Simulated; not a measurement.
Input file for the program:

Input:
```yaml
crystal:
  lattice:
    - [0.0, 2.1674703255, 2.1674703255]
    - [2.1674703255, 0.0, 2.1674703255]
    - [2.1674703255, 2.1674703255, 0.0]
  atoms:
    - { symbol: N, position: [0.0, 0.0, 0.0] }
    - { symbol: Mo, position: [0.5, 0.5, 0.5] }
kpoints:
  mp_grid: { grid: [16, 16, 16] }
  band_path:
    path:
      - [[0.0, 0.0, 0.0], [0.5, 0.0, 0.5], [0.625, 0.25, 0.625]]  # Γ-X-U
      - [[0.375, 0.375, 0.75], [0.0, 0.0, 0.0], [0.5, 0.5, 0.5], [0.5, 0.25, 0.75], [0.5, 0.0, 0.5]]  # K-Γ-L-W-X
    npoints: 18
basis: { xc_grid: 2 }
hamiltonian:
  xc: pbe
  pseudopotentials: { kind: paw }
scf:
  n_extra_bands: 8
  convergence: { dr2_threshold: 0.0000000001 }
  occupations: { method: gaussian, width: 0.05 }
checkpoint: { write: metal.run }
output:
  forces: true
  stress: true
  eigenvalues: true
  cutoff_correction: 700 eV
  dos:
    e_range: [-15.0, 12.0]
    de: 0.05
    nscf_kmesh: { grid: [25, 25, 25] }
    projected: { site_lists: { cell: [Mo, N] } }
```

Output (shortened):

```
Pseudopotential: N, paw, valence charge 5
Pseudopotential: Mo, paw, valence charge 14
Functional definition: PBE
Crystal: 2 atoms, lattice volume = 20.365 Å³
Basis set: ecut = 420 eV, 411 PW (Γ), exchange–correlation on 48×48×48 points (8 copies of the dense FFT grid, shifted against one another)
Bands: 18, of which v1, the nominal top of the filled ones, is band 10 counted from 1 (9 counted from 0)
Symmetry: 48 space group operations
Space group: Fm-3m (ITA 225), of the structure as read, at distance tolerance 2.7e-5 Å
k-points: 145 of 4096
SCF iter   1: F=—  HF=-5340.050770 eV  |F-HF|=—  |Δ(HF+E_count)|=         —  Δρ=2.81e-3  dr2=9.28e-4  ethr=1.77e-3  ⟨swp⟩=5.1  Hψ=13227  notcnv=0  defer=7
preconditioner: auto → none
SCF iter   2: F=—  HF=-5340.051100 eV  |F-HF|=—  |Δ(HF+E_count)|=   3.29e-4  Δρ=1.82e-3  dr2=5.16e-4  ethr=4.88e-6  ⟨swp⟩=1.8  Hψ=4248  notcnv=0  defer=205
SCF iter   3: F=—  HF=-5340.051306 eV  |F-HF|=—  |Δ(HF+E_count)|=   2.06e-4  Δρ=3.15e-4  dr2=9.36e-6  ethr=2.72e-6  ⟨swp⟩=2.4  Hψ=2971  notcnv=0  defer=205
SCF iter   4: F=—  HF=-5340.051305 eV  |F-HF|=—  |Δ(HF+E_count)|=   5.45e-7  Δρ=8.41e-5  dr2=1.36e-6  ethr=4.92e-8  ⟨swp⟩=2.0  Hψ=3568  notcnv=0  defer=205
SCF iter   5: F=—  HF=-5340.051303 eV  |F-HF|=—  |Δ(HF+E_count)|=   1.88e-6  Δρ=1.05e-5  dr2=7.71e-9  ethr=7.17e-9  ⟨swp⟩=2.3  Hψ=2800  notcnv=0  defer=205
SCF iter   6: F=—  HF=-5340.051303 eV  |F-HF|=—  |Δ(HF+E_count)|=   8.57e-9  Δρ=2.46e-6  dr2=3.60e-10  ethr=4.06e-11  ⟨swp⟩=2.2  Hψ=3231  notcnv=0  defer=205
SCF iter   7: F=-5340.051303 eV  HF=-5340.051303 eV  |F-HF|=2.73e-12  |Δ(HF+E_count)|=  1.66e-10  Δρ=2.84e-7  dr2=7.34e-12  ethr=1.00e-12  ⟨swp⟩=7.3  Hψ=10723  notcnv=0
SCF 1 converged in 7 iterations: F = -5340.051303 eV  dr2 = 7.34e-12
NSCF: frozen V_eff on 110 k-points
NSCF: frozen V_eff on 455 k-points
SCF converged after 7 iterations
Free energy (F): -5340.051303 eV
Harris-Foulkes:  -5340.051303 eV  (|F-HF|=2.73e-12)
Internal energy: -5340.049978 eV  (E = F + TS)
E sigma→0 (E₀):  -5340.050641 eV
Entropy (-TS):   -0.001326 eV (-0.663 meV/atom)
Estimated correction to a cutoff of 700 eV: -0.006231 eV
Fermi energy:    21.157899 eV
--- Per-component energies (eV) ---
  E_band       = -19.290236
  E_kinetic    = 573.847599
  E_local      = -874.682546  (includes V_loc(G=0)·N_el)
  E_nonlocal   = 188.479314
  E_hartree    = 280.872671
  E_xc         = -243.939207
  E_vxc        = -306.021378  (∫ρ·V_xc dr)
  E_paw        = -3328.343822  (= ΣΔE_a)
  E_vpaw       = -162.658730  (= ΣTr[D̂ρ^β])
  E_aug_tail   = 0.000106  (compensation charges beyond the density's cutoff)
  E_ewald      = -1936.284093
  E_smearing   = -0.001326  (= −TS)
  E_closure    =  0.000000  (closes the sum)
  Σ components = -5340.051303   (vs F -5340.051303, Δ=0.00e0)
  [band-id]    e_kinetic+e_local+e_nonlocal+2·e_hartree+e_vxc+e_vpaw+e_augmentation_tail = -19.290293   (vs E_band -19.290236, Δ=-5.71e-5)
--- Forces (eV/Å), atoms counted from 1 ---
  atom   1  N      0.00000000     0.00000000     0.00000000
  atom   2  Mo     0.00000000     0.00000000     0.00000000
  max |Σ_I F_I| component: 0.0 eV/Å
--- Stress (GPa, compression-positive) ---
        0.021526       0.000000       0.000000
        0.000000       0.021526       0.000000
        0.000000       0.000000       0.021526
  P = ⅓ Tr σ = 0.0215 GPa (0.215 kbar)
--- Band table (eV; the first three rows and the last of 145) ---
  k-point 0: bands = ["-41.2530", "-15.0316", "-15.0316", "-15.0316", "3.1924", "17.8310", "17.8310", "17.8310", "18.3876", "18.3876", "18.3876", "19.9788", "19.9788", "24.5759", "31.2980", "43.3052", "43.3052", "43.3052"]
  k-point 1: bands = ["-41.2494", "-15.0622", "-15.0344", "-15.0344", "3.2733", "17.1934", "17.3239", "17.3239", "18.5611", "18.5611", "18.8122", "20.4894", "20.4894", "24.8113", "31.5209", "42.5162", "42.8971", "42.8971"]
  k-point 2: bands = ["-41.2393", "-15.1484", "-15.0423", "-15.0423", "3.5072", "16.1966", "16.5015", "16.5015", "18.8552", "18.8552", "19.2697", "21.5367", "21.5367", "25.4232", "32.1137", "41.0235", "41.7421", "41.7421"]
  k-point 144: bands = ["-41.1273", "-15.4827", "-15.4827", "-15.3051", "4.6795", "14.1714", "14.6732", "14.6732", "20.4855", "20.4855", "22.6155", "23.5016", "24.5682", "32.6918", "32.7905", "32.7905", "36.9834", "40.4654"]
```

Cost: roughly 13 core-seconds on shared cores.

The start of the workflow was typed in or built on a structure type; the Crystallography Open Database copy checked does not list it. COD files the formula under space group No. 186, so this cell is another polymorph or a model. Whether it is the stable phase at ambient conditions was not checked. The PBE relaxation kept the symmetry of its start; whether a distortion lowers the energy is not shown. The run is not spin-polarised. With an odd number of electrons in the cell and no spin polarisation, the count alone makes it a metal. Scalar-relativistic: spin–orbit coupling is off unless named, which matters more the heavier the elements.

Potentials: the later of the program's two PAW sets.

The program is a plane-wave DFT code.
